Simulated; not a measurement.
Relaxed Ga2O3 (space group Cmcm):

```yaml
crystal:
  lattice:
    - [1.38130, -4.59103, 0.00000]
    - [1.38130, 4.59103, 0.00000]
    - [0.00000, 0.00000, 7.05239]
  atoms:
    - { symbol: Ga, position: [0.24861, 0.75139, 0.25000] }
    - { symbol: Ga, position: [0.75139, 0.24861, 0.75000] }
    - { symbol: Ga, position: [0.00000, 0.00000, 0.50000] }
    - { symbol: Ga, position: [0.00000, 0.00000, 0.00000] }
    - { symbol: O, position: [0.36139, 0.63861, 0.92593] }
    - { symbol: O, position: [0.63861, 0.36139, 0.07407] }
    - { symbol: O, position: [0.63861, 0.36139, 0.42593] }
    - { symbol: O, position: [0.36139, 0.63861, 0.57407] }
    - { symbol: O, position: [0.10454, 0.89546, 0.75000] }
    - { symbol: O, position: [0.89546, 0.10454, 0.25000] }
```

A phonon eigenvector at Γ is frozen into this cell: atom i moves by Q times the vector below, so Q is the largest atomic displacement, in Å. The cell is held.

```csv
atom,x,y,z
Ga3,0.569,0.000,0.000
Ga4,-0.569,0.000,0.000
O5,1.000,0.000,0.000
O6,1.000,0.000,0.000
O7,-1.000,0.000,0.000
O8,-1.000,0.000,0.000
```

Atoms not listed stay in place.

All values below come from LDA (plane waves to 420 eV, PAW, scalar-relativistic). k mesh 12×12×5 (Γ-centred), Fermi-Dirac smearing 0.05 eV. The energy includes the smearing's −TS. Ga2O3 was relaxed with its symmetry unable to fall, and is a saddle point at this level: two other modes at Γ are imaginary (49i and 45i cm⁻¹). This structure of Ga2O3 comes from the Materials Project and wasn't matched to a measured cell, so whether it has been observed is unchecked; the measured ambient cells at hand have space group No. 12 or 33 or 167. ΔE is measured from the undisplaced structure.

```json
[
 {"Q (Å)": "-0.1000", "ΔE (meV/cell)": "withheld"},
 {"Q (Å)": "-0.0833", "ΔE (meV/cell)": "140.1"},
 {"Q (Å)": "-0.0667", "ΔE (meV/cell)": "88.7"},
 {"Q (Å)": "-0.0500", "ΔE (meV/cell)": "49.4"},
 {"Q (Å)": "-0.0333", "ΔE (meV/cell)": "21.8"},
 {"Q (Å)": "-0.0167", "ΔE (meV/cell)": "5.4"},
 {"Q (Å)": "0.0000", "ΔE (meV/cell)": "0.0"},
 {"Q (Å)": "0.0167", "ΔE (meV/cell)": "5.4"},
 {"Q (Å)": "0.0333", "ΔE (meV/cell)": "21.8"},
 {"Q (Å)": "0.0500", "ΔE (meV/cell)": "49.4"},
 {"Q (Å)": "0.0667", "ΔE (meV/cell)": "88.7"},
 {"Q (Å)": "0.0833", "ΔE (meV/cell)": "140.1"},
 {"Q (Å)": "0.1000", "ΔE (meV/cell)": "withheld"}
]
```

**Question.** Fit an even polynomial form (powers 2, 4) to the given rows and predict ΔE at Q = 0.1000.

**Answer.** Least squares on the 11 given rows: ΔE = (19510)·Q² + (97970)·Q⁴, in meV/cell with Q in Å; root-mean-square residual 0.03 meV/cell. At 0.1000 the fit gives 204.9 meV/cell; the calculation gives 204.6 meV/cell, so the extrapolation is off by 0.3 (+0.1 %). The quadratic term alone would give 195.1 meV/cell.

(For displaced atoms, the force is minus the slope of the energy, and its curvature is a force constant, which sets phonon frequencies.)
